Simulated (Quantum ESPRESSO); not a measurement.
Field gradients of MgH$_{2}$ from the PAW reconstruction of the field gradient on a scalar-relativistic PBE ground state (a modified build of Quantum ESPRESSO, JTH datasets). The input of pw.x:

```
&CONTROL
  calculation = 'scf'
  prefix = 'x'
  pseudo_dir = './pseudo'
  outdir = './out'
  tprnfor = .true.
/
&SYSTEM
  ibrav = 0
  nat = 12
  ntyp = 2
  ecutwfc = 60
  ecutrho = 240
  occupations = 'fixed'
  nbnd = 28
/
&ELECTRONS
  conv_thr = 1e-11
/
ATOMIC_SPECIES
Mg 24.305 Mg.GGA_PBE-JTH.UPF
H 1.008 H.GGA_PBE-JTH.UPF
CELL_PARAMETERS angstrom
    4.479070000000     0.000000000000     0.000000000000
    0.000000000000     5.392620000000     0.000000000000
    0.000000000000     0.000000000000     4.895500000000
ATOMIC_POSITIONS crystal
Mg     0.500000000000     0.831530000000     0.750000000000
Mg     0.500000000000     0.168470000000     0.250000000000
Mg     0.000000000000     0.668470000000     0.250000000000
Mg     0.000000000000     0.331530000000     0.750000000000
H      0.727690000000     0.891070000000     0.419810000000
H      0.272310000000     0.108930000000     0.580190000000
H      0.772310000000     0.608930000000     0.919810000000
H      0.227690000000     0.391070000000     0.080190000000
H      0.227690000000     0.608930000000     0.580190000000
H      0.772310000000     0.391070000000     0.419810000000
H      0.272310000000     0.891070000000     0.080190000000
H      0.727690000000     0.108930000000     0.919810000000
K_POINTS automatic
5 4 5 0 0 0
```
The cell comes from the Materials Project (a computed structure). It is MgH2 in Pbcn; whether this form has been observed was not checked. Stability against distortions was not tested.

Vzz is the sum of three terms, each taken along its main axis: the smooth valence density, the ions (nucleus and frozen core) with the augmentation charges of all other spheres, and the all-electron minus smooth density in the atom's own sphere. The split hangs on the datasets.  Cores are frozen. Against all-electron runs on small test molecules, this scheme's |Vzz| missed by −3 to +1 % on H. Mg had no test against all-electron runs.

| site | smooth valence density | ions and other spheres | own sphere | Vzz (a.u.) |
|---|---|---|---|---|
| Mg (atoms 1, 2, 3, 4) | -0.020 | 0.017 | … | … |
| H (atoms 5, 6, 7, 8, 9, 10, …) | 0.126 | -0.179 | … | … |

**Question.** What belongs in the gaps?

**Answer.** 
- Mg (atoms 1, 2, 3, 4), own sphere: -0.035
- Mg (atoms 1, 2, 3, 4), Vzz (a.u.): -0.038
- H (atoms 5, 6, 7, 8, 9, 10, …), own sphere: 0.000
- H (atoms 5, 6, 7, 8, 9, 10, …), Vzz (a.u.): -0.054
